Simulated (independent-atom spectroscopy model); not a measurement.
# X-ray reflectivity of B₄C / Si

Calculated: specular X-ray reflectivity by Parratt recursion with Névot-Croce roughness and Henke factors; no beam divergence or background; θ is the grazing angle of incidence, not 2θ. Photon energy 10000 eV; layers from the top.

```csv
layer,density (g/cm³),thickness (nm),roughness of its top (nm)
B₄C,2.44,30.8,0.51
Si,2.33,substrate,0.31
```

```tsv
θ (°)	log₁₀ R
0.08	0.00
0.11	0.00
0.14	0.00
0.17	0.00
0.2	-0.89
0.23	-1.31
0.26	-1.67
0.29	-1.87
0.32	-2.11
0.35	-2.33
0.38	-2.46
0.41	-2.61
0.44	-2.80
0.47	-2.92
0.5	-3.01
0.53	-3.15
0.56	-3.29
0.59	-3.36
0.62	-3.45
0.65	-3.59
0.68	-3.69
0.71	-3.74
0.74	-3.83
0.77	-3.96
0.8	-4.04
0.83	-4.08
0.86	-4.18
0.89	-4.30
0.92	-4.35
0.95	-4.39
0.98	-4.50
1.01	-4.60
1.04	-4.63
1.07	-4.69
1.1	-4.80
1.13	-4.89
1.16	-4.91
1.19	-4.97
1.22	-5.09
1.25	-5.16
```

The reflectivity stays below one half from 0.2° on. Away from its ends the grid shows no minima deeper than 0.02 in log₁₀ R, and log₁₀ R is -5.2 at 1.25°. Above the critical angle this step would barely resolve the fastest fringes.
